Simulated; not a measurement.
The following input was run with an electronic-structure code.

```yaml
crystal:
  lattice:
    - [4.133054, 0.0, 0.0]
    - [0.0, 4.133054, 0.0]
    - [0.0, 0.0, 4.133054]
  atoms:
    - { symbol: Ti, position: [0.0, 0.5, 0.5] }
    - { symbol: Ti, position: [0.5, 0.0, 0.5544391629] }
    - { symbol: Ti, position: [0.5, 0.5, 0.0] }
    - { symbol: Ta, position: [0.0, 0.0, 0.0] }
basis:
  ecutwfc: 420
kpoints:
  mp_grid: { grid: [10, 10, 10] }
hamiltonian:
  xc: pbesol
scf:
  occupations: { method: gaussian, width: 0.1 }
output:
  forces: true
  stress: true
  eigenvalues: true
  populations: true
  write_density: true
  write_potential: true
  elf: true
  volumetric_format: npy
```

Command:
```bash
dft run input.yaml --threads 1 --pin off --max-ram 1331MiB --backend cpu --events-out ev --progress --plain --runs-dir out
```

Theory: DFT PBEsol, scalar-relativistic, plane waves, PAW.

From the run's log, abridged (iterations and final results):

```
SCF iter   1: F=—  HF=-17227.643789 eV  |F-HF|=—  |Δ(HF+E_count)|=         —  Δρ=9.88e-3  dr2=8.27e-2  ethr=1.77e-3  ⟨swp⟩=4.1  Hψ=24858  notcnv=0
SCF iter   2: F=—  HF=-17227.631419 eV  |F-HF|=—  |Δ(HF+E_count)|=   1.24e-2  Δρ=3.49e-3  dr2=8.70e-3  ethr=1.69e-4  ⟨swp⟩=2.0  Hψ=9740  notcnv=0  defer=47
SCF iter   3: F=—  HF=-17227.629963 eV  |F-HF|=—  |Δ(HF+E_count)|=   1.46e-3  Δρ=8.09e-4  dr2=4.60e-4  ethr=1.78e-5  ⟨swp⟩=2.0  Hψ=8011  notcnv=0  defer=47
SCF iter   4: F=—  HF=-17227.629919 eV  |F-HF|=—  |Δ(HF+E_count)|=   4.40e-5  Δρ=1.10e-4  dr2=1.08e-5  ethr=9.39e-7  ⟨swp⟩=2.0  Hψ=8297  notcnv=0  defer=47
SCF iter   5: F=—  HF=-17227.629798 eV  |F-HF|=—  |Δ(HF+E_count)|=   1.21e-4  Δρ=2.05e-5  dr2=3.16e-7  ethr=2.21e-8  ⟨swp⟩=2.0  Hψ=8210  notcnv=0  defer=47
SCF iter   6: F=-17227.629798 eV  HF=-17227.629798 eV  |F-HF|=1.31e-8  |Δ(HF+E_count)|=   2.29e-8  Δρ=5.14e-6  dr2=1.88e-8  ethr=2.04e-10  ⟨swp⟩=10.2  Hψ=41600  notcnv=0
SCF 1 converged in 6 iterations: F = -17227.629798 eV  dr2 = 1.88e-8
SCF converged after 6 iterations
Free energy (F): -17227.629798 eV
Harris-Foulkes:  -17227.629798 eV  (|F-HF|=1.31e-8)
Internal energy: -17227.594130 eV  (E = F + TS)
E sigma→0 (E₀):  -17227.611964 eV
Entropy (-TS):   -0.035668 eV (-8.917 meV/atom)
Fermi energy:    14.492912 eV
--- Per-component energies (eV) ---
  E_band       = -586.916444
  E_kinetic    = 1181.652791
  E_local      = -3023.232400  (includes V_loc(G=0)·N_el)
  E_nonlocal   = 44.926429
  E_hartree    = 1201.258050
  E_xc         = -506.279237
  E_vxc        = -567.295875  (∫ρ·V_xc dr)
  E_paw        = -11339.302650  (= ΣΔE_a)
  E_vpaw       = -625.487404  (= ΣTr[D̂ρ^β])
  E_aug_tail   = 0.000465  (compensation charges beyond the density's cutoff)
  E_ewald      = -4787.249378
  E_core_change = 0.631799  (= ΣΔE_core)
  E_smearing   = -0.035668  (= −TS)
--- Forces (eV/Å), atoms counted from 1 ---
  atom   1  Ti     0.00000000     0.00000000    -0.01757928
  atom   2  Ti     0.00000000     0.00000000    -1.34835277
  atom   3  Ti     0.00000000     0.00000000     0.60697961
  atom   4  Ta     0.00000000     0.00000000     0.75898493
--- Stress (GPa, compression-positive) ---
       -4.277859       0.000000       0.000000
        0.000000      -4.779477       0.000000
        0.000000       0.000000      -3.041312
  P = ⅓ Tr σ = -4.0329 GPa (-40.329 kbar)
--- Band table (eV; the first three rows and the last of 216) ---
  k-point 0: bands = ["-52.8891", "-41.9577", "-41.8505", "-41.8069", "-19.4971", "-19.4944", "-19.4938", "-18.4238", "-18.4198", "-18.4186", "-18.2210", "-18.2156", "-18.1943", "-18.0316", "-18.0175", "-18.0013", "7.8103", "11.2209", "11.2365", "11.7978", "12.2911", "12.3557", "12.3684", "15.2237", "15.2281", "15.3399", "16.7336", "16.9667", "17.3467", "17.3481"]
  k-point 1: bands = ["-52.8891", "-41.9553", "-41.8520", "-41.8077", "-19.4934", "-19.4904", "-19.4886", "-18.4224", "-18.4157", "-18.4156", "-18.2226", "-18.2171", "-18.1973", "-18.0363", "-18.0309", "-18.0059", "7.9252", "11.2821", "11.3124", "11.8540", "12.3435", "12.4186", "12.4303", "15.2449", "15.2737", "15.2791", "16.5483", "16.8557", "16.8562", "16.9754"]
  k-point 2: bands = ["-52.8890", "-41.9487", "-41.8566", "-41.8097", "-19.4836", "-19.4800", "-19.4749", "-18.4192", "-18.4078", "-18.4027", "-18.2257", "-18.2217", "-18.2043", "-18.0677", "-18.0491", "-18.0187", "8.2599", "11.3919", "11.5297", "12.0401", "12.4970", "12.6051", "12.6141", "14.9831", "15.4169", "15.4275", "16.0247", "16.0768", "16.0826", "16.8909"]
  k-point 215: bands = ["-52.8882", "-41.9023", "-41.8689", "-41.8420", "-19.5564", "-19.5481", "-19.5473", "-18.6361", "-18.3356", "-18.3051", "-18.3045", "-18.0849", "-18.0822", "-18.0674", "-18.0297", "-18.0210", "11.1891", "11.3575", "11.3858", "11.4074", "14.7851", "14.8808", "14.9773", "15.0006", "15.0558", "15.1307", "15.1388", "15.2256", "15.2818", "15.3121"]
--- Löwdin populations: 4 sites ---
  site symbol q [e]
     0     Ti     11.7524
     1     Ti     11.7650
     2     Ti     11.7639
     3     Ta     13.2165
  spilling = 0.010248 (of n_electrons = 49.000000)
```

The calculation finished and met its thresholds.

Spin–orbit coupling is left out, which can shift energies with elements as heavy as these.

Cost: the PBEsol single point behind this (4 atoms in its input) took 90 s on one thread (processor not recorded). The program was a development build.
